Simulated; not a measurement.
Mo$_{2}$CH$_{2}$O$_{2}$:
```
CELL_PARAMETERS angstrom
      2.99377     0.00000     0.00000
     -1.49688     2.59268     0.00000
      0.00000     0.00000    41.00000
ATOMIC_POSITIONS crystal
  H  0.00000 0.00000 0.41114
  O  0.00000 0.00000 0.43502
  Mo 0.66667 0.33333 0.47014
  C  0.00000 0.00000 0.50000
  Mo 0.33333 0.66667 0.52986
  O  0.00000 0.00000 0.56498
  H  0.00000 0.00000 0.58886
```
The layer is periodic in x and y and isolated along z.

Relaxed with PBE.

### Question
Decompose the optical modes at Γ and say which are infrared and Raman allowed.

### Answer
Point group -3m: 3A1g + 3A2u + 3Eg + 3Eu. Infrared: A2u, Eu. Raman: A1g, Eg.

### Question
Assign frequencies (DFPT, the unnamed program at the PBE level (PAW)).

### Answer
Eg 143, Eu 175, A1g 200, Eg 200, Eu 427, Eg 431, A1g 435, A2u 465, Eu 528, A2u 650, A1g 3478, A2u 3479 cm⁻¹.

Space group P-3m1 (M2XT2 MXene (hcp sites)-type). The layer was typed in or built on a layer type; whether it exists free-standing was not checked. The cell was relaxed with PBE under the symmetry of its start; its stability against distortions is not shown here. No spin polarisation was allowed. No Hubbard U is applied. As this level gives no gap, phonon frequencies hold no LO–TO term and depend on the k-mesh and smearing (Fermi–Dirac, 0.1 eV here).

Potentials: the later of the program's two PAW sets.
